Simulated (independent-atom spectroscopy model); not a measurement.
k-ratios are calculated against notional pure-element standards by Monte Carlo with 8000 tracks; absorption is included, secondary fluorescence is not, and H to Be give no line.

Problem. At 25 keV and take-off angle 40° a compound of density 5.482 g/cm³ gives the k-ratios Y Lα 0.236, Al Kα 0.0204, Ge Lα 0.405. It holds only these elements. What is its simplest formula?

Solution. The composition follows by iterating the matrix correction: Y₂AlGe₃, with mass fractions Y 42.1 %, Al 6.4 %, Ge 51.5 %. The matrix corrections, mass fraction over k-ratio, are Y 1.78, Al 3.13, Ge 1.27; the escaping fractions of the generated X-rays are Y 0.36, Al 0.21, Ge 0.38.

Run: 1.1 s of CPU time on 1 thread of Intel(R) Xeon(R) Processor @ 2.60GHz (shared host), peak memory 0.87 GiB. The time includes the standards where they had not yet been cached.
